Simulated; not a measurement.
Calculated Al-27 NMR of the central transition for AlH6ClO4

Cell: a diffraction structure from the COD, its atoms then relaxed with PBE in this cell.

```yaml
crystal:
  lattice:
    - [4.39100, -6.60715, 0.00000]
    - [4.39100, 6.60715, 0.00000]
    - [-2.85313, 0.00000, 4.26147]
  atoms:
    - { symbol: Al, position: [0.05170, 0.94830, 0.25000] }
    - { symbol: Al, position: [0.94830, 0.05170, 0.75000] }
    - { symbol: H, position: [0.17588, 0.32533, 0.34109] }
    - { symbol: H, position: [0.67467, 0.82412, 0.15891] }
    - { symbol: H, position: [0.82412, 0.67467, 0.65891] }
    - { symbol: H, position: [0.32533, 0.17588, 0.84109] }
    - { symbol: H, position: [0.88683, 0.58245, 0.21671] }
    - { symbol: H, position: [0.41755, 0.11317, 0.28329] }
    - { symbol: H, position: [0.11317, 0.41755, 0.78329] }
    - { symbol: H, position: [0.58245, 0.88683, 0.71671] }
    - { symbol: H, position: [0.13047, 0.69286, 0.40318] }
    - { symbol: H, position: [0.30714, 0.86953, 0.09682] }
    - { symbol: H, position: [0.86953, 0.30714, 0.59682] }
    - { symbol: H, position: [0.69286, 0.13047, 0.90318] }
    - { symbol: Cl, position: [0.33891, 0.66109, 0.75000] }
    - { symbol: Cl, position: [0.66109, 0.33891, 0.25000] }
    - { symbol: O, position: [0.10031, 0.17924, 0.18281] }
    - { symbol: O, position: [0.82076, 0.89969, 0.31719] }
    - { symbol: O, position: [0.89969, 0.82076, 0.81719] }
    - { symbol: O, position: [0.17924, 0.10031, 0.68281] }
    - { symbol: O, position: [0.01778, 0.68507, 0.23787] }
    - { symbol: O, position: [0.31493, 0.98222, 0.26213] }
    - { symbol: O, position: [0.98222, 0.31493, 0.76213] }
    - { symbol: O, position: [0.68507, 0.01778, 0.73787] }
```

Sites (sets of like atoms) are named by element and the number of their first atom in this list.

All values are calculated (DFT, r2SCAN, plane waves and PAW, scalar-relativistic, 500 eV cutoff, Γ-centred 4×4×5 k-points, Fermi–Dirac smearing 0.02 eV), not measured.

Al-27 has I = 5/2 and Q = 146.6 mb (Pyykkö 2018); at 7.05 T its Larmor frequency is ν₀ = 78.3 MHz. Only the quadrupole interaction is simulated: positions count from each site's isotropic chemical shift, and J coupling is left out, as are shift anisotropy and dipolar coupling, which fast spinning averages.

Simulated pattern of one Al site (fast magic-angle spinning, Gaussian broadening 0.2 kHz):

offset (kHz), height and a bar:
```
   -7.597          0 
   -7.265          5 #
   -6.933          9 ###
   -6.601          9 ###
   -6.269          9 ###
   -5.937         10 ###
   -5.605         16 #####
   -5.273         33 ##########
   -4.941         38 ###########
   -4.609         44 #############
   -4.277         64 ###################
   -3.945        100 ##############################
   -3.613         74 ######################
   -3.281         67 ####################
   -2.949         66 ####################
   -2.617         70 #####################
   -2.285         84 #########################
   -1.953         97 #############################
   -1.621         71 #####################
   -1.289         59 ##################
   -0.957         52 ################
   -0.625         47 ##############
   -0.293         16 #####
    0.039          0
```

**Question.** Which |C_Q| and η does the pattern imply?

**Answer.** The pattern spans 6.94 kHz before broadening and its centre of gravity is at -3.00 kHz, which fixes P_Q; the places of the horns and steps fix η. That gives P_Q = 6.25 MHz, |C_Q| = 6.08 MHz and η = 0.42. The sign of C_Q can't be read from the pattern.

The largest force is 0.5 eV/Å, so the atoms aren't at the calculated equilibrium and relaxing them would move these values. With these PAW files V_zz is typically within 2 to 3 % of all-electron values, but misses above 10 % occur on Al. The entry's hydrogen positions were far off; the other atoms hardly move on relaxation.

Timing: the run behind this (24 atoms in its input) took 40 s (wall time) on one thread of Intel Xeon Platinum 8488C (Sapphire Rapids). Launch command: `dft run input.yaml --threads 1 --pin off --max-ram 3072MiB --backend cpu --events-out ev --progress --plain --runs-dir out`. The host was shared, and the program was a development build.
